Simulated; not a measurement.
An input:

Input:
```yaml
crystal:
  lattice:
    - [7.0742802137, 0.0, 0.0]
    - [0.0, 9.9098293427, 0.0]
    - [0.0, 0.0, 6.9227336744]
  atoms:
    - { symbol: Ba, position: [0.4457181996, 0.25, 0.9877823435] }
    - { symbol: Ba, position: [0.9457181996, 0.25, 0.5122176565] }
    - { symbol: Ba, position: [0.5542818004, 0.75, 0.0122176565] }
    - { symbol: Ba, position: [0.0542818004, 0.75, 0.4877823435] }
    - { symbol: Zr, position: [0.0, 0.0, 0.0] }
    - { symbol: Zr, position: [0.5, 0.5, 0.5] }
    - { symbol: Zr, position: [0.0, 0.5, 0.0] }
    - { symbol: Zr, position: [0.5, 0.0, 0.5] }
    - { symbol: S, position: [0.0057600676, 0.25, 0.0655695332] }
    - { symbol: S, position: [0.5057600676, 0.25, 0.4344304668] }
    - { symbol: S, position: [0.9942399324, 0.75, 0.9344304668] }
    - { symbol: S, position: [0.4942399324, 0.75, 0.5655695332] }
    - { symbol: S, position: [0.2919173028, 0.5344384831, 0.2075903627] }
    - { symbol: S, position: [0.7919173028, 0.9655615169, 0.2924096373] }
    - { symbol: S, position: [0.7080826972, 0.0344384831, 0.7924096373] }
    - { symbol: S, position: [0.2080826972, 0.4655615169, 0.7075903627] }
    - { symbol: S, position: [0.7080826972, 0.4655615169, 0.7924096373] }
    - { symbol: S, position: [0.2080826972, 0.0344384831, 0.7075903627] }
    - { symbol: S, position: [0.2919173028, 0.9655615169, 0.2075903627] }
    - { symbol: S, position: [0.7919173028, 0.5344384831, 0.2924096373] }
kpoints:
  mp_grid: { grid: [4, 3, 4] }
basis: { xc_grid: 2 }
hamiltonian:
  xc: pbesol
  pseudopotentials: { kind: paw }
scf:
  occupations: { method: gaussian, width: 0.01 }
relax:
  f_tol: 0.002
  max_steps: 60
  cell: { stress_tol: 0.008 }
output: { eigenvalues: true }
```

Q: How many symmetry operations and irreducible k-points will the run report?

A: 8 operations, 18 of 48 k-points.

Q: With a cutoff of 420 eV, how many plane waves at Γ?

A: 9501.

It took around 4 core-minutes (rough) on shared server cores.

Space group Pnma. Symmetry was held in the PBEsol relaxation. No spin polarisation was allowed. Scalar-relativistic: spin–orbit coupling is off unless named, which matters more the heavier the elements.

Potentials: the later of the program's two PAW sets.

The program is a plane-wave DFT code.
